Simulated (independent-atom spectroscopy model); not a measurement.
# Neutron scattering length density of Ba₂ZnWO₆

Material: Ba₂ZnWO₆, density 7.698 g/cm³ (from a cell in the Crystallography Open Database). Computed from tabulated neutron scattering lengths and cross sections; absorption goes as the wavelength, and magnetic scattering is left out.

Input settings:

```yaml
task: "neutron"
elements: ["Ba", "Zn", "W", "O"]
counts: [2, 1, 1, 6]
density: 7.698   # g/cm^3
wavelength: 0.5   # A
hydrogen: "none present"
```

Wavelength 0.5 Å.

* Scattering length density: 4.14 × 10⁻⁶ Å⁻²
* Critical q: 0.0144 Å⁻¹
* Absorption coefficient: 0.0449 cm⁻¹
* Incoherent coefficient: 0.0150 cm⁻¹
* N × coherent cross section (no crystal structure): 0.291 cm⁻¹
* 1/e length, absorption and incoherent: 167 mm
* X-ray scattering length density at Cu Kα (rₑNΣf₁, Henke): 53.9 × 10⁻⁶ Å⁻²
